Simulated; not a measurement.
A run. Input:

Input:
```yaml
crystal:
  lattice:
    - [-1.3941778764, 1.3941778764, 1.3941778764]
    - [1.3941778764, -1.3941778764, 1.3941778764]
    - [1.3941778764, 1.3941778764, -1.3941778764]
  atoms:
    - { symbol: Cr, position: [0.0, 0.0, 0.0] }
kpoints:
  mp_grid: { grid: [20, 20, 20] }
  band_path:
    path:
      - [[0.0, 0.0, 0.0], [0.5, -0.5, 0.5], [0.0, 0.0, 0.5], [0.0, 0.0, 0.0], [0.25, 0.25, 0.25], [0.5, -0.5, 0.5]]  # Γ-H-N-Γ-P-H
      - [[0.25, 0.25, 0.25], [0.0, 0.0, 0.5]]  # P-N
    npoints: 18
basis: { xc_grid: 2 }
hamiltonian:
  xc: lda
  pseudopotentials: { kind: paw }
scf:
  n_extra_bands: 8
  convergence: { dr2_threshold: 0.0000000001 }
  occupations: { method: gaussian, width: 0.1 }
checkpoint: { write: metal.run }
output:
  forces: true
  stress: true
  eigenvalues: true
  cutoff_correction: 700 eV
  dos:
    e_range: [-15.0, 12.0]
    de: 0.05
    nscf_kmesh: { grid: [31, 31, 31] }
    projected: { site_lists: { cell: [Cr] } }
```

Output (shortened):

```
Pseudopotential: Cr, paw, valence charge 14
Functional definition: SPW92
Crystal: 1 atoms, lattice volume = 10.840 Å³
Basis set: ecut = 420 eV, 201 PW (Γ), exchange–correlation on 36×36×36 points (8 copies of the dense FFT grid, shifted against one another)
Bands: 15, of which v1, the nominal top of the filled ones, is band 7 counted from 1 (6 counted from 0)
Symmetry: 48 space group operations
Space group: Im-3m (ITA 229), of the structure as read, at distance tolerance 2.2e-5 Å
k-points: 256 of 8000
SCF iter   1: F=—  HF=-3323.070932 eV  |F-HF|=—  |Δ(HF+E_count)|=         —  Δρ=1.05e-2  dr2=3.68e-3  ethr=1.77e-3  ⟨swp⟩=4.9  Hψ=17208  notcnv=0
preconditioner: auto → none
SCF iter   2: F=—  HF=-3323.070347 eV  |F-HF|=—  |Δ(HF+E_count)|=   5.85e-4  Δρ=4.54e-3  dr2=1.07e-3  ethr=2.63e-5  ⟨swp⟩=2.9  Hψ=8401  notcnv=0  defer=231
SCF iter   3: F=—  HF=-3323.070129 eV  |F-HF|=—  |Δ(HF+E_count)|=   2.18e-4  Δρ=2.60e-3  dr2=1.95e-4  ethr=7.67e-6  ⟨swp⟩=2.6  Hψ=4699  notcnv=0  defer=231
SCF iter   4: F=—  HF=-3323.070108 eV  |F-HF|=—  |Δ(HF+E_count)|=   2.14e-5  Δρ=1.12e-3  dr2=3.90e-5  ethr=1.39e-6  ⟨swp⟩=1.0  Hψ=3292  notcnv=0  defer=231
SCF iter   5: F=—  HF=-3323.070101 eV  |F-HF|=—  |Δ(HF+E_count)|=   6.74e-6  Δρ=2.27e-4  dr2=1.65e-6  ethr=2.79e-7  ⟨swp⟩=1.9  Hψ=4025  notcnv=0  defer=231
SCF iter   6: F=—  HF=-3323.070110 eV  |F-HF|=—  |Δ(HF+E_count)|=   8.88e-6  Δρ=2.20e-5  dr2=1.48e-8  ethr=1.18e-8  ⟨swp⟩=2.3  Hψ=5017  notcnv=0  defer=231
SCF iter   7: F=-3323.070110 eV  HF=-3323.070110 eV  |F-HF|=4.55e-12  |Δ(HF+E_count)|=   1.58e-9  Δρ=1.12e-6  dr2=3.13e-11  ethr=1.00e-12  ⟨swp⟩=5.8  Hψ=15928  notcnv=0
SCF 1 converged in 7 iterations: F = -3323.070110 eV  dr2 = 3.13e-11
NSCF: frozen V_eff on 110 k-points
NSCF: frozen V_eff on 816 k-points
SCF converged after 7 iterations
Free energy (F): -3323.070110 eV
Harris-Foulkes:  -3323.070110 eV  (|F-HF|=4.55e-12)
Internal energy: -3323.066854 eV  (E = F + TS)
E sigma→0 (E₀):  -3323.068482 eV
Entropy (-TS):   -0.003256 eV (-3.256 meV/atom)
Estimated correction to a cutoff of 700 eV: -0.001820 eV
Fermi energy:    20.580138 eV
--- Per-component energies (eV) ---
  E_band       = -126.530571
  E_kinetic    = 345.597640
  E_local      = -1123.962144  (includes V_loc(G=0)·N_el)
  E_nonlocal   = 83.647805
  E_hartree    = 494.236245
  E_xc         = -139.951693
  E_vxc        = -179.550672  (∫ρ·V_xc dr)
  E_paw        = -1141.212276  (= ΣΔE_a)
  E_vpaw       = -240.736127  (= ΣTr[D̂ρ^β])
  E_aug_tail   = 0.000316  (compensation charges beyond the density's cutoff)
  E_ewald      = -1841.787871
  E_core_change = 0.365125  (= ΣΔE_core)
  E_smearing   = -0.003256  (= −TS)
  E_closure    = 0.000000  (closes the sum)
  Σ components = -3323.070110   (vs F -3323.070110, Δ=0.00e0)
  [band-id]    e_kinetic+e_local+e_nonlocal+2·e_hartree+e_vxc+e_vpaw+e_augmentation_tail = -126.530693   (vs E_band -126.530571, Δ=-1.22e-4)
--- Forces (eV/Å), atoms counted from 1 ---
  atom   1  Cr     0.00000000     0.00000000     0.00000000
  max |Σ_I F_I| component: 0.0 eV/Å
--- Stress (GPa, compression-positive) ---
       -0.020866       0.000000       0.000000
        0.000000      -0.020866       0.000000
        0.000000       0.000000      -0.020866
  P = ⅓ Tr σ = -0.0209 GPa (-0.209 kbar)
--- Band table (eV; the first three rows and the last of 256) ---
  k-point 0: bands = ["-50.7208", "-21.7003", "-21.7003", "-21.7003", "12.5206", "19.5541", "19.5541", "19.5541", "21.7431", "21.7431", "43.4199", "43.4199", "43.4199", "51.0470", "51.0470"]
  k-point 1: bands = ["-50.7141", "-21.7299", "-21.7093", "-21.7005", "12.6372", "19.5067", "19.5470", "19.6365", "21.6884", "21.7464", "43.1685", "43.3940", "43.5065", "50.7090", "51.3365"]
  k-point 2: bands = ["-50.6947", "-21.8152", "-21.7352", "-21.7012", "12.9784", "19.3711", "19.5145", "19.8801", "21.5549", "21.7578", "42.4505", "43.2468", "43.7505", "50.1236", "51.9585"]
  k-point 255: bands = ["-50.2556", "-22.4824", "-22.4824", "-22.4824", "15.7826", "15.7826", "23.2748", "23.2748", "23.2748", "31.7352", "31.7352", "31.7352", "38.7098", "38.7098", "45.4909"]
```

Cost: about 9 core-seconds (a rough figure) on shared cores.

The LDA relaxation kept the symmetry of its start. No spin polarisation was allowed. Textbook magnetic order: a spin-density-wave antiferromagnet.

Potentials: the later of the program's two PAW sets.

The program is a plane-wave DFT code.
